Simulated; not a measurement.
Data:

Mg$_{3}$ZnO$_{4}$:
Space group Pm-3m (No. 221); a = b = c = 4.1748 Å, α = β = γ = 90.00°

```json
[
 {"atom": "Mg", "site": "3c", "symmetry": "4/mm.m", "x": "0.0000", "y": "0.5000", "z": "0.5000"},
 {"atom": "Zn", "site": "1a", "symmetry": "m-3m", "x": "0.0000", "y": "0.0000", "z": "0.0000"},
 {"atom": "O", "site": "3d", "symmetry": "4/mm.m", "x": "0.0000", "y": "0.0000", "z": "0.5000"},
 {"atom": "O", "site": "1b", "symmetry": "m-3m", "x": "0.5000", "y": "0.5000", "z": "0.5000"}
]
```

This is the LDA-relaxed structure.

All from plane-wave PAW LDA, unless another level is named. Predict the static dielectric constant ε0 (ions relaxed, cell fixed).

12.4.

Next, the Born charges (a third of the trace)?

Mg +1.99, Zn +2.34, O -2.12 to -1.95 e.

The workflow started from a Materials Project entry (that database holds measured and hypothetical structures alike); the Crystallography Open Database copy checked does not list it. With Mg and Zn taken as one species the cell has the higher symmetry Fm-3m, so it may be an ordered model of a mixed-site phase. Its standing as an ambient phase is unchecked. The LDA relaxation kept the symmetry of its start; phonons on a q-mesh show no instability.

Potentials: the later of the program's two PAW sets.
